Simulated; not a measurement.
Co3O4:
```
CELL_PARAMETERS angstrom
      0.00000     4.02085     4.02085
      4.02085     0.00000     4.02085
      4.02085     4.02085     0.00000
ATOMIC_POSITIONS crystal
  Co 0.37500 0.87500 0.87500
  Co 0.87500 0.87500 0.87500
  Co 0.87500 0.87500 0.37500
  Co 0.87500 0.37500 0.87500
  Co 0.25000 0.25000 0.25000
  Co 0.50000 0.50000 0.50000
  O  0.63830 0.63830 0.08510
  O  0.11170 0.66490 0.11170
  O  0.08510 0.63830 0.63830
  O  0.11170 0.11170 0.11170
  O  0.63830 0.08510 0.63830
  O  0.11170 0.11170 0.66490
  O  0.63830 0.63830 0.63830
  O  0.66490 0.11170 0.11170
```
The run is spin-polarised; directions of the spins, atom by atom: 0 0 0 0 ↓ ↑ 0 0 0 0 0 0 0 0.

Relaxed with r²SCAN. Independent-particle spectrum: no excitons, no local fields, no scissors shift; 0.1 eV broadening; ε₁ of the summed bands alone.

**Question.** Tabulate the dielectric function from plane-wave PAW r²SCAN.

**Answer.** 

```
E (eV)  ε₁ xx  ε₂ xx
------  -----  -----
0.0      9.49   0.00
0.5      9.87   0.00
1.0     12.14   0.18
1.5     12.26   4.93
2.0      5.63   8.91
2.5      7.46   6.83
3.0      4.25   7.13
3.5      3.08   6.19
4.0      2.90   5.49
4.5      1.70   3.09
5.0      4.16   2.28
5.5      6.03   4.91
6.0      2.33   7.88
6.5     -0.06   6.98
7.0      0.17   4.94
7.5     -1.44   3.25
8.0     -0.10   2.92
8.5     -0.44   2.65
9.0     -0.38   1.84
9.5     -0.21   1.40
10.0     0.34   1.02
10.5     1.00   1.03
11.0     0.96   1.41
11.5     1.03   0.94
12.0     1.61   1.05
```

**Question.** From ε at 2.5 eV (xx: 7.46 + 6.83i), find n, k, the normal reflectivity and the absorption coefficient.

**Answer.** n = 2.96, k = 1.152, R = 30 %, α = 2kE/ħc = 290000 cm⁻¹.

With all bands, ε∞ without local fields is 9.82.

Space group Fd-3m. The first step of the workflow began from a Materials Project structure, measured or hypothetical; the Crystallography Open Database files this formula in space group No. 227, but the cells were not matched. Whether it is the stable phase at ambient conditions was not checked. The cell was relaxed with r²SCAN under the symmetry of its start, as lowered by the spin order; whether a distortion lowers the energy is not shown. Spin order of the final state: antiferromagnetic, chosen from 2 collinear starts compared on coarse meshes (ties went to the first, and starts can fall back to one state), not a proven ground state. Other orbital occupations within this spin state were not tried. No Hubbard U is applied.

Potentials: the later of the program's two PAW sets.
